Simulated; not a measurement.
Polymorphs of Ca, each relaxed with r²SCAN (plane waves, PAW):

A: simple cubic (Pm-3m)
a = b = c = 3.493 Å, α = β = γ = 90.00°

| atom | site | symmetry | x | y | z |
|---|---|---|---|---|---|
| Ca | 1a | m-3m | 0.0000 | 0.0000 | 0.0000 |

B: fcc (Cu type) (Fm-3m)
a = 5.5667 Å, b = 5.5667 Å, c = 5.5667 Å, α = 90.00°, β = 90.00°, γ = 90.00°

```
atom  site  symmetry       x       y       z
----  ----  --------  ------  ------  ------
Ca      4a      m-3m  0.0000  0.0000  0.0000
```

C: nearly bcc (W type) (I4/mmm)
a = 4.431 Å, b = 4.431 Å, c = 4.411 Å, α = 90.00°, β = 90.00°, γ = 90.00°

| atom | site | symmetry | x | y | z |
|---|---|---|---|---|---|
| Ca | 2b | 4/mmm | 0.0000 | 0.0000 | 0.5000 |

**Question.** Put the candidates in order of energy per atom at 0 K, lowest first, for r²SCAN.

**Answer.** B (+0 meV/atom), C (+15 meV/atom), A (+402 meV/atom)

Not the usual ambient phase: A; C. Unstable at this level: A. All cells were relaxed under the symmetry of their starts (and spin orders); stability against distortions was not tested throughout.

Energies hold the estimated change up to a 700 eV cutoff; steps of a few meV lie near the error of the meshes.

Potentials: the earlier of the program's two PAW sets. The files were generated under PBE; for other functionals the program regenerates the frozen cores, and for LDA and PBEsol the local potential too.
